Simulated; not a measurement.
CdI$_{2}$ in space group P-3m1 (No. 164; Pearson symbol hP9) under volume change, the unnamed program at the LDA level (PAW), shape and atoms relaxed at each volume.

```tsv
V (Å³/atom)	E − E(relaxed) (meV/atom)	P (GPa)	gap on the k-mesh (eV)
30.361	22.5	2.78	1.79
31.362	9.0	1.60	1.87
32.362	2.0	0.67	1.94
33.363	0.0	0.00	2.01
34.364	1.6	-0.48	2.06
35.365	5.4	-0.74	2.10
36.366	10.5	-0.88	2.15
```

Q: What does a third-order Birch–Murnaghan fit give for V₀, B₀ and B′?

A: V₀ = 33.37 Å³/atom, B₀ = 18.0 GPa, B′ = 11.4.

Q: How does the gap respond to pressure near equilibrium?

A: dE_g/d ln V ≈ 2.0 eV, so dE_g/dP = −(dE_g/d ln V)/B₀ ≈ -110 meV/GPa (for the gap sampled on this mesh).

The workflow started from a Materials Project entry (that database holds measured and hypothetical structures alike); the Crystallography Open Database files this formula in space group No. 164, but the cells were not matched. Whether it is the stable phase at ambient conditions was not checked. The LDA relaxation kept the symmetry of its start; whether a distortion lowers the energy is not shown. A crystal of weakly bound layers computed without a dispersion correction: the cell and the soft elastic constants depend strongly on that. Scalar-relativistic: spin–orbit coupling is off unless named, which matters more the heavier the elements.

Potentials: the later of the program's two PAW sets.
